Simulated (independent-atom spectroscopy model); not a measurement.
# GePt₃: electron backscattering and penetration

Material: GePt₃, density 17.85 g/cm³ (from a DFT-relaxed cell). Monte Carlo simulation with 6000 electron tracks, free-atom Dirac elastic cross sections and the Joy-Luo stopping power; no straggling, secondaries or channelling.

Beam tilt 45° from the normal.

```
beam (keV)  backscatter coefficient  mean exit energy / beam energy  depth holding 99 % of tracks (nm)  median deposition depth (nm)  radius holding 90 % of exits (nm)
         2                     0.51                            0.73                                 21                           4.9                                 11
        20                     0.56                            0.81                                520                           140                                280
        50                     0.58                            0.81                               2300                           610                               1200
```

Run: 1.7 s of CPU time on 1 thread of Intel(R) Xeon(R) Processor @ 2.60GHz (shared host), peak memory 0.87 GiB.
